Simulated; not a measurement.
**Is this GaFe2 structure a true minimum?**

It was relaxed at this level from a Materials Project cell.

Theory: DFT PBE, scalar-relativistic, plane waves, PAW. Plane waves to 420 eV, a k mesh through Γ of 20×20×20 on the computed 3-atom cell and Gaussian smearing (0.10 eV); collinear spin from starting moments 0.0 2.5 2.5 μB.

The cell below (3 atoms, space group Fmmm (No. 69)) is relaxed within its symmetry.

```
CELL_PARAMETERS angstrom
0.00000 2.05923 5.84950
1.57166 0.00000 5.84950
1.57166 2.05923 0.00000
ATOMIC_POSITIONS crystal
Ga 0.00000 0.00000 0.00000
Fe 0.33139 0.33139 0.66861
Fe 0.66861 0.66861 0.33139
```

For the test a repeat of it with 6 atoms (edges 2.59, 5.15, 6.06 Å) was strained at random (σ = 1.5 % a component), the atoms were moved at random (σ = 0.10 Å), and all was relaxed again on a coarse 8×4×4 mesh (in the run’s order of axes) with 0.20 eV smearing, with no symmetry imposed.

The magnetic state reached may not be the lowest.

Problem. What happens?

Solution. It returns, within 1 meV/atom of the unmoved cell on that mesh and with the same symmetry when read at 0.1 Å (C2/m at 0.01 Å, so small strains and shifts remain). So it is stable against the distortions that fit this cell and that this random move excites. Modes that don't fit the cell aren't tested.

Wall time of the runs, where recorded: PBE single point (6 atoms), 18 s; PBE cell relaxation (2 runs, 3 to 6 atoms), 2.6 to 10 min each. They ran on 4 threads of Intel Xeon Platinum 8175M (Skylake/Cascade Lake). This isn't a like-for-like benchmark. The hosts were shared with other jobs. The program was a development build.
